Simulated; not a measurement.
Input:

HfO$_{2}$:
Space group P4₂/mnm (No. 136); a = b = 4.790 Å, c = 3.186 Å, α = β = γ = 90.00°

| atom | site | symmetry | x | y | z |
|---|---|---|---|---|---|
| Hf | 2a | m.mm | 0.0000 | 0.0000 | 0.0000 |
| O | 4f | m.2m | 0.3049 | 0.3049 | 0.0000 |

This is the LDA-relaxed structure.

Q: All from LDA (plane waves, PAW), unless another level is named. Give the Born charges (a third of the trace).

A: Hf +5.68, O -2.84 e.

Q: Give the static dielectric constant ε0 (ions relaxed, cell fixed).

A: 26.5 (xx = yy), 29.7 (zz).

Q: What about the electronic dielectric constant ε∞ (DFPT)?

A: 4.63 (xx = yy), 5.23 (zz).

Space group P4_2/mnm (rutile). The first step of the workflow began from a Materials Project structure, measured or hypothetical; the Crystallography Open Database copy checked does not list it. It is not the phase usual at ambient conditions (monoclinic, space group No. 14). The LDA relaxation kept the symmetry of its start; of distortions, only those at the zone centre were tested. The run is not spin-polarised. Spin–orbit coupling is left out wherever it is not named.

Potentials: the earlier of the program's two PAW sets. The files were generated under PBE; for other functionals the program regenerates the frozen cores, and for LDA and PBEsol the local potential too.
